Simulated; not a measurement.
**Relaxing TaV**

Method: DFT PBEsol, scalar-relativistic, plane waves, PAW. Run with 420 eV cutoff, 16×16×10 k-mesh, Gaussian smearing of 0.10 eV, no spin polarisation.

What was changed in TiW: Ti → V, W → Ta on all its sites, cell and atoms relaxed.

Spin–orbit coupling is left out, which can shift energies with elements as heavy as these.

Command:

```bash
dft run input.yaml --threads 1 --pin off --max-ram 1331MiB --backend cpu --events-out ev --progress --plain --runs-dir out
```

Input:

```yaml
crystal:
  lattice:
    - [1.5732256764, -2.2563970072, 0.0]
    - [1.5732256764, 2.2563970072, 0.0]
    - [0.0, 0.0, 4.432347304]
  atoms:
    - { symbol: V, position: [0.0, 0.0, 0.0] }
    - { symbol: Ta, position: [0.5, 0.5, 0.5] }
basis:
  ecutwfc: 420
kpoints:
  mp_grid: { grid: [16, 16, 10] }
hamiltonian:
  xc: pbesol
scf:
  occupations: { method: gaussian, width: 0.1 }
output:
  forces: true
  stress: true
  eigenvalues: true
relax:
  adjacent_minimum: "off"
  f_tol: 0.01
  max_steps: 60
  cell: { stress_tol: 0.1 }
```

F is the free energy. Steps run on the plane waves of an earlier cell, but the last one, and at times one on the way, on a freshly chosen basis, so a repeated geometry can differ a little in energy.

Steps:

```tsv
step	F − F(1) (eV)	largest force component (eV/Å)	V (Å³/atom)	P (GPa)
1	0.0000	0.000	15.734	-2.89
2	-0.0059	0.000	15.204	3.76
3	-0.0126	0.000	15.458	0.37
4	-0.0138	0.000	15.487	-0.04
5	-0.0147	0.000	15.481	-0.03
6	-0.0147	0.000	15.478	-0.01
7	-0.0146	0.000	15.478	-0.01
```

Relaxed structure:

```
CELL_PARAMETERS angstrom
1.58856 -2.27379 0.00000
1.58856 2.27379 0.00000
0.00000 0.00000 4.28513
ATOMIC_POSITIONS crystal
V 0.00000 0.00000 0.00000
Ta 0.50000 0.50000 0.50000
```

It takes space group Cmmm (No. 65, orthorhombic). Conventional cell: a = 3.177 Å, b = 4.548 Å, c = 4.285 Å, α = 90.00°, β = 90.00°, γ = 90.00°. V (site symmetry mmm) has 4 Ta at 2.67 Å and 4 V at 2.77 Å as nearest neighbours. Ta (site symmetry mmm) is surrounded by 4 V at 2.67 Å and 4 Ta at 2.77 Å.

The run converged. The run took of the order of 110 core-seconds.